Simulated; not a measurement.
The relaxed structure here is a generated cell of CdS: the first start was made by a random draw of sites in a space group, and the end was not matched to a known phase here, so it may be hypothetical. Known forms of CdS include space group No. 186, 216.

One stationary structure of CdS. These are PBE (plane waves to 420 eV, PAW, scalar-relativistic) values and carry that method's errors.

```
CELL_PARAMETERS angstrom
      3.86276     2.23017     2.96729
     -3.86276     2.23017     2.96729
      0.00000    -4.46034     2.96729
ATOMIC_POSITIONS crystal
  Cd 0.50000 0.50000 0.00000
  Cd 0.00000 0.50000 0.50000
  Cd 0.50000 0.00000 0.50000
  S  0.11994 0.11994 0.11994
  S  0.88006 0.88006 0.88006
  S  0.50000 0.50000 0.50000
```

### Question
Determine the symmetry and give the standard cell with its independent sites.

### Answer
Space group R-3m, hexagonal axes (No. 166); a = 7.7255 Å, b = 7.7255 Å, c = 8.9019 Å, α = 90.00°, β = 90.00°, γ = 120.00°

```tsv
atom	site	symmetry	x	y	z
Cd	9e	.2/m	0.0000	0.5000	0.0000
S	6c	3m	0.0000	0.0000	0.1199
S	3b	-3m	0.0000	0.0000	0.5000
```

### Question
Give the shortest distances between elements (the closest pairs, up to four, under 3.6 Å).

### Answer
S–S 2.14 Å; Cd–S 2.68 Å.

```json
{
 "volume_per_atom": "25.56 Å³",
 "band_gap": "zero (metallic)",
 "Density of states at the Fermi level": "about 0.37 states/eV/atom (0.05 eV Fermi–Dirac broadening, 9×9×9 k-mesh)"
}
```

The relaxed cell holds bonded S–S pairs (2.14 Å). No spin polarisation in the result.

The run could not lower the symmetry of its start; a shaken copy of this end point relaxes with PBE to P1 (No. 1), 0.56 eV/atom lower.
